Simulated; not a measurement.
Input and command of a plane-wave DFT calculation:

```yaml
crystal:
  lattice:
    - [2.350231699, 1.3569069041, 7.45645]
    - [-2.350231699, 1.3569069041, 7.45645]
    - [0.0, -2.7138138082, 7.45645]
  atoms:
    - { symbol: Ba, position: [0.245, 0.245, 0.245] }
    - { symbol: Ba, position: [0.755, 0.755, 0.755] }
    - { symbol: P, position: [0.5, 0.5, 0.5] }
    - { symbol: Cl, position: [0.0, 0.0, 0.0] }
basis:
  ecutwfc: 500
kpoints:
  mp_grid: { grid: [6, 6, 6] }
hamiltonian:
  xc: r2scan
scf:
  occupations: { method: gaussian, width: 0.05 }
output:
  forces: true
  stress: true
  eigenvalues: true
```

```bash
dft run input.yaml --threads 1 --pin off --max-ram 2560MiB --backend cpu --events-out ev --progress --plain --runs-dir out
```

Processor: Arm Neoverse V1, 1 thread, on a host shared with other jobs.

Question: Estimate time, memory and problem size.

Answer: About 15 s on 1 thread of Arm Neoverse V1 (shared host), peak memory 0.75 GiB. It solves 20 bands at 32 k points (the mesh reduced by symmetry) with about 3657 plane waves, in 7 SCF iterations.
